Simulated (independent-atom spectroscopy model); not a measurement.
# X-ray reflectivity of LiF / Be / Ga₂O₃ / TiN / GaAs

Model calculation of the specular X-ray reflectivity by Parratt recursion with Névot-Croce roughness and Henke factors; no beam divergence or background; θ is the grazing angle of incidence, not 2θ. Photon energy 8047.8 eV; layers from the top.

| layer | density (g/cm³) | thickness (nm) | roughness of its top (nm) |
| --- | --- | --- | --- |
| LiF | 2.34 | 11.9 | 0.73 |
| Be | 1.69 | 38.4 | 0.59 |
| Ga₂O₃ | 5.56 | 2.48 | 0.83 |
| TiN | 4.8 | 4.53 | 0.72 |
| GaAs | 5.32 | substrate | 0.91 |

(θ (°), log₁₀ R): (0.070, 0.00), (0.090, 0.00), (0.110, 0.00), (0.130, 0.00), (0.150, 0.00), (0.170, -0.01), (0.190, -0.02), (0.210, -0.01), (0.230, -0.04), (0.250, -0.06), (0.270, -0.04), (0.290, -0.14), (0.310, -0.32), (0.330, -0.56), (0.350, -1.03), (0.370, -1.64), (0.390, -1.30), (0.410, -1.36), (0.430, -1.84), (0.450, -1.91), (0.470, -1.64), (0.490, -1.80), (0.510, -2.52), (0.530, -2.29), (0.550, -1.89), (0.570, -1.99), (0.590, -2.66), (0.610, -3.01), (0.630, -2.31), (0.650, -2.26), (0.670, -2.69), (0.690, -3.49), (0.710, -2.84), (0.730, -2.69), (0.750, -2.99), (0.770, -3.52), (0.790, -3.12), (0.810, -2.98), (0.830, -3.30), (0.850, -4.14), (0.870, -3.37), (0.890, -3.09), (0.910, -3.26), (0.930, -4.12), (0.950, -4.07), (0.970, -3.39), (0.990, -3.35), (1.010, -3.78), (1.030, -5.00), (1.050, -3.96), (1.070, -3.72), (1.090, -3.96), (1.110, -4.62), (1.130, -4.30), (1.150, -4.05), (1.170, -4.30), (1.190, -5.20), (1.210, -4.49), (1.230, -4.14), (1.250, -4.26)

The reflectivity stays below one half from 0.31° on. Away from its ends the grid shows 11 minima deeper than 0.02 in log₁₀ R, and log₁₀ R is -4.3 at 1.25°. Above the critical angle this step would barely resolve the fastest fringes.
